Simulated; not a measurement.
HBr (started from an entry of an open crystallographic database) with hydrogen sites as listed, relaxed with r2SCAN+rVV10, was run under altered settings. All numbers are computed, without spin polarisation but where a row says otherwise.

```
CELL_PARAMETERS angstrom
3.05628 -2.61301 0.00000
3.05628 2.61301 0.00000
0.00000 0.00000 5.38278
ATOMIC_POSITIONS crystal
H 0.94010 0.05990 0.18434
H 0.05990 0.94010 0.68434
Br 0.74271 0.25729 0.99466
Br 0.25729 0.74271 0.49466
```

The base run's other keys:
```yaml
kpoints:
  mp_grid: { grid: [4, 4, 2] }
hamiltonian:
  xc: hse06
scf:
  occupations: { method: fixed }
  n_extra_bands: 5
```

It takes 12 iterations with 1679 plane waves at 420 eV and 14 k points, and leaves a mean stress of +0.97 GPa. The gap over this mesh is 5.929 eV.

Outcomes, with energy and stress as changes against the base:
```
                                 setting            outcome  ΔF (meV/atom)  Δ mean stress (GPa)  gap on the mesh (eV)  iterations
PBE hybrid, exx coeff 1.5, omega 0.1 1/Å            refused              –                    –                     –           –
   PBE hybrid, exx coeff 0.1, unscreened          converged              –                 +0.4                 5.425           9
          crystal.symmetry.detect: false  converged, warned            0.0                  0.0                 5.929          12
```
A dash marks a value that wasn't obtained or can't be compared. Stress is positive in compression. The base's mesh is coarse for a hybrid, so its own values aren't converged.

- PBE hybrid, exx coeff 1.5, omega 0.1 1/Å. The input is refused before any iteration. Error: invalid value for `hamiltonian.xc.exx.coeff`: must be finite and in (0, 1]; got 1.5
- PBE hybrid, exx coeff 0.1, unscreened. That is 10 % exact exchange, at all ranges, against HSE06's 25 % screened at 0.208 1/Å. The mean stress moves by +0.4 GPa and the gap on the mesh by -0.504 eV (to 5.425). Totals of different functionals aren't comparable.
- crystal.symmetry.detect: false. It converges in 12 iterations, as the base does, on 32 k points in place of 14. Warned: hybrid solves reversed points apart.

Within 1 meV an atom, 0.1 GPa and 0.005 eV of the base stay: crystal.symmetry.detect: false.

Spin-orbit coupling is left out.

The stress of a hybrid is loosely converged in these runs.

The meshes of the hybrids are coarse, so their gaps aren't converged to the digits shown.
